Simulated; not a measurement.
Consider the following.

CaO in space group P6_3/mmc (No. 194; Ca on 2d, O on 2c), a = 3.981 Å, b = 3.981 Å, c = 4.770 Å, α = 90.00°, β = 90.00°, γ = 120.00°.

This is the r²SCAN-relaxed structure.

All from r²SCAN (plane waves, PAW), unless another level is named. Predict the Bader charges.

Ca +1.52, O -1.52 e.

The start of the workflow was typed in or built on a structure type; the Crystallography Open Database copy checked does not list it. It is not the phase usual at ambient conditions (space group No. 225). The r²SCAN relaxation kept the symmetry of its start; whether a distortion lowers the energy is not shown.

Potentials: the later of the program's two PAW sets.
